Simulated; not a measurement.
A starting guess for Ir3W:

```yaml
crystal:
  lattice:
    - [3.81950, 0.00000, 0.00000]
    - [0.00000, 3.81950, 0.00000]
    - [0.00000, 0.00000, 3.81950]
  atoms:
    - { symbol: Ir, position: [0.00000, 0.50000, 0.50000] }
    - { symbol: Ir, position: [0.50000, 0.50000, 0.00000] }
    - { symbol: Ir, position: [0.50000, 0.00000, 0.50000] }
    - { symbol: W, position: [0.00000, 0.00000, 0.00000] }
```

What pressure does DFT-PBEsol with PAW potentials find here?

11.6 GPa.

Cell and atoms are relaxed under the start's symmetry. What changes?

The volume grows by 2.9 % and the energy changes by -14 meV/atom; space group Pm-3m. Structure at the end of this first relaxation, on a coarse k-mesh:
```yaml
crystal:
  lattice:
    - [3.85598, 0.00000, 0.00000]
    - [0.00000, 3.85598, 0.00000]
    - [0.00000, 0.00000, 3.85598]
  atoms:
    - { symbol: Ir, position: [0.00000, 0.50000, 0.50000] }
    - { symbol: Ir, position: [0.50000, 0.50000, 0.00000] }
    - { symbol: Ir, position: [0.50000, 0.00000, 0.50000] }
    - { symbol: W, position: [0.00000, 0.00000, 0.00000] }
```

A made-up cell: these elements were put on the sites of a structure type; neither database checked (COD, Materials Project) lists it. COD files the formula under space group No. 194. Its standing as an ambient phase is unchecked. The cell was relaxed with PBEsol under the symmetry of its start; its stability against distortions is not shown here. No spin polarisation was allowed. Spin–orbit coupling is left out wherever it is not named.

Potentials: the earlier of the program's two PAW sets. The files were generated under PBE; for other functionals the program regenerates the frozen cores, and for LDA and PBEsol the local potential too.
